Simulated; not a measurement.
LaN (wurtzite, P6_3mc) under volume change, plane-wave PAW HSE06, shape and atoms relaxed at each volume.

```csv
V (Å³/atom),E − E(relaxed) (meV/atom),P (GPa),gap on the k-mesh (eV)
19.810,54.2,9.87,1.88
20.463,22.4,5.86,2.06
21.116,5.3,2.71,2.12
21.769,0.0,0.00,2.13
22.422,5.0,-2.43,2.14
23.075,19.4,-4.64,2.16
23.728,42.4,-6.63,2.18
```

Task: What does a third-order Birch–Murnaghan fit give for V₀, B₀ and B′?

Result: V₀ = 21.75 Å³/atom, B₀ = 88.2 GPa, B′ = 3.6.

Task: How does the gap respond to pressure near equilibrium?

Result: only weakly: it goes from 2.14 eV at -2.43 GPa through 2.13 eV at zero pressure to 2.12 eV at 2.71 GPa (for the gap sampled on this mesh). The response isn't linear: under stronger compression the gap falls faster, to 1.88 eV at 9.87 GPa.

The workflow started from a Materials Project entry (that database holds measured and hypothetical structures alike); the Crystallography Open Database copy checked does not list it. COD files the formula under space group No. 225. Whether it is the stable phase at ambient conditions was not checked. The cell was relaxed with HSE06 under the symmetry of its start; its stability against distortions is not shown here. Spin–orbit coupling is left out wherever it is not named.

Potentials: the later of the program's two PAW sets.
